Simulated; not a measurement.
# How far is this SnClF from the hull?

The calculation used an electronic-structure code, DFT PBE, scalar-relativistic, plane waves, PAW. Settings: cutoff 420 eV, Γ-centred meshes spaced at most about 0.3 Å⁻¹ (2π included), Gaussian smearing. No spin polarisation.

Energies over the elements count from the elements' standard structures at the same level (Cl₂, F₂ as molecules), with no fitted energy shifts. The references include grey tin.

All energies are static (0 K, no zero-point motion). Weakly bound directions are ill-defined at this level, which has no dispersion term (P4mm, Pnma), and this can change margins and order among such cells.

The competitors are the elements and 12 reference phases of this chemical system (from databases or known types, among them ClF, ClF3, ClF5, Sn2ClF3, Sn3F8, SnCl, SnCl2, SnCl4), relaxed at the same level; other known phases may be missing.

The candidate was reached from: random cell.

```
CELL_PARAMETERS angstrom
3.67058 0.00000 0.00000
0.00000 3.67058 0.00000
0.00000 0.00000 5.85606
ATOMIC_POSITIONS crystal
Sn 0.50000 0.50000 0.28608
Cl 0.50000 0.50000 0.87563
F 0.00000 0.00000 0.28602
```

**Question.** Is it stable, and against what?

**Answer.** Not the lowest form: another structure of the same formula lies lower. Its formation energy is -1.440 eV/atom. The lowest competing phase at this composition is this:

```csv
phase,space group,source,share of atoms,ΔE_f (eV/atom)
SnClF,Pnma (No. 62),COD,1.0000,-1.673
```

The candidate lies 0.23 eV/atom above this phase. The candidate matches no cell in the subsets of the Crystallography Open Database and the Materials Project at hand. The margin is far too high for a likely synthesis.
